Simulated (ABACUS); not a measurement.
ABACUS run on AlN (P6_3mc, 8 atoms in the cell; from Materials Project mp-661, changed as shown): self-consistent single point.

All values come from this method and carry its errors: PBE, numerical atomic orbitals DZP (confined pseudo-atomic orbitals with Gaussian additions; energy shift 0.01 Ry), PseudoDojo 0.5 standard norm-conserving PBE (tails mended) pseudopotentials (ABACUS).

The change in words: lattice scaled by 0.98. Reference geometry (P6_3mc):
```xyz
8
Lattice="3.1286 0.0000 0.0000 0.0000 5.4189 0.0000 0.0000 0.0000 5.0170" Properties=species:S:1:pos:R:3 pbc="T T T"
Al     1.5643     0.9031     2.5049
Al     0.0000     1.8063     5.0134
Al     0.0000     3.6126     2.5049
Al     1.5643     4.5157     5.0134
N      1.5643     0.9031     4.4185
N      0.0000     1.8063     1.9100
N      0.0000     3.6126     4.4185
N      1.5643     4.5157     1.9100
```

Reference input (self-consistent single point, DFT, PBE, numerical atomic orbitals DZP (confined pseudo-atomic orbitals with Gaussian additions; energy shift 0.01 Ry), PseudoDojo 0.5 standard norm-conserving PBE (tails mended) pseudopotentials): basis = DZP numerical atomic orbitals, energy shift 0.01 Ry; KPT = Gamma 10 6 6 0 0 0; basis_type = lcao; dft_functional = PBE; ecutwfc = 100 Ry; smearing_method = fixed; potentials = PseudoDojo 0.5 standard norm-conserving PBE (tails mended); symmetry = 1; ks_solver = genelpa; scf_nmax = 100; scf_thr = 1.0e-07; mixing_type = broyden. This run's input differs from it in these lines:

```diff
@@ -31,5 +31,5 @@
 LATTICE_VECTORS
-   3.1285900000    0.0000000000    0.0000000000
-   0.0000000000    5.4188770000    0.0000000000
-   0.0000000000    0.0000000000    5.0169600000
+   3.0660180000    0.0000000000    0.0000000000
+   0.0000000000    5.3104990000    0.0000000000
+   0.0000000000    0.0000000000    4.9166210000
 
@@ -41,6 +41,6 @@
 4
-   1.5642950000    0.9031479730    2.5049179584 1 1 1
-   0.0000000000    1.8062905270    5.0133979584 1 1 1
-   0.0000000000    3.6125864730    2.5049179584 1 1 1
-   1.5642950000    4.5157290270    5.0133979584 1 1 1
+   1.5330090000    0.8850849368    2.4548196991 1 1 1
+   0.0000000000    1.7701645632    4.9131301991 1 1 1
+   0.0000000000    3.5403344368    2.4548196991 1 1 1
+   1.5330090000    4.4254140632    4.9131301991 1 1 1
 
@@ -49,6 +49,6 @@
 4
-   1.5642950000    0.9031479730    4.4184868416 1 1 1
-   0.0000000000    1.8062905270    1.9100068416 1 1 1
-   0.0000000000    3.6125864730    4.4184868416 1 1 1
-   1.5642950000    4.5157290270    1.9100068416 1 1 1
+   1.5330090000    0.8850849368    4.3301172809 1 1 1
+   0.0000000000    1.7701645632    1.8718067809 1 1 1
+   0.0000000000    3.5403344368    4.3301172809 1 1 1
+   1.5330090000    4.4254140632    1.8718067809 1 1 1
 # file: KPT
```

Output (repeated stretches shortened):

```
 SELF-CONSISTENT
 -------------------------------------------

                  longest orb rcut (Bohr) = 8
   longest nonlocal projector rcut (Bohr) = 1.78
                     search radius (Bohr) = 19.6

                          real space grid = [ 40, 64, 60 ]
                                 init_chg = atomic

 LCAO ALGORITHM --------------- ION=   1  ELEC=   1--------------------------------

 Density error is 0.291666020968
 E_KohnSham     -101.2465466123      -1377.5299367498
 E_Fermi        0.3362044875         4.5742967228

 LCAO ALGORITHM --------------- ION=   1  ELEC=   2--------------------------------

   [... lines left out ...]

   [... 5 blocks of this kind left out ...]

 LCAO ALGORITHM --------------- ION=   1  ELEC=   8--------------------------------

 Density error is 3.93540677224e-07
 E_KohnSham     -102.2120343533      -1390.6660713770
 E_Fermi        0.5652643973         7.6908166796

 LCAO ALGORITHM --------------- ION=   1  ELEC=   9--------------------------------

 Density error is 6.99254036741e-08
 E_KohnSham     -102.2120343533      -1390.6660713770
 E_KS(sigma->0) -102.2120343533      -1390.6660713770
 E_entropy(-TS) 0.0000000000         0.0000000000
 E_Fermi        0.5652640637         7.6908121404
 charge density convergence is achieved
 final etot is -1390.6660714 eV
 EFERMI = 7.6908121404 eV

 STATE ENERGY(eV) AND OCCUPATIONS    NSPIN == 1
   [... 23 lines left out ...]

 TOTAL-FORCE (eV/Angstrom)
                       Al1         0.0000000000         0.0001042515        -0.0282058775
                       Al2         0.0000000000        -0.0001042515        -0.0282058775
                       Al3         0.0000000000         0.0001042515        -0.0282058775
                       Al4         0.0000000000        -0.0001042515        -0.0282058775
                        N1         0.0000000000        -0.0003757902         0.0282058775
                        N2         0.0000000000         0.0003757902         0.0282058775
                        N3         0.0000000000        -0.0003757902         0.0282058775
   [... lines left out ...]

 TOTAL-STRESS (KBAR)
       156.1537763632         0.0000000000         0.0000000000
         0.0000000000       156.3099293147         0.0000000000
         0.0000000000         0.0000000000       149.5132967773
 TOTAL-PRESSURE: 153.992334 KBAR

 --------------------------------------------
 !FINAL_ETOT_IS -1390.6660713769902031 eV
 --------------------------------------------
```

The run converged in 9 iterations. Against the reference run the free energy rises by 32.7 meV/atom, the pressure goes from 1.98 to 15.40 GPa and the gap on the mesh goes from 4.170 to 4.734 eV.

The atom-centred basis is finite, which shifts total energies, pressures and gaps against plane waves. The structure comes from a collection of computed structures, made at another level of theory; the collection holds predicted forms beside known ones.

Cost on one core: around 40 core-seconds (rough).

The atomic orbitals were generated for these runs; they are not ABACUS's published sets and were checked against plane waves on a few crystals only.

“Tails mended”: in these copies of the files the far tail of each local potential was reset to the Coulomb form.
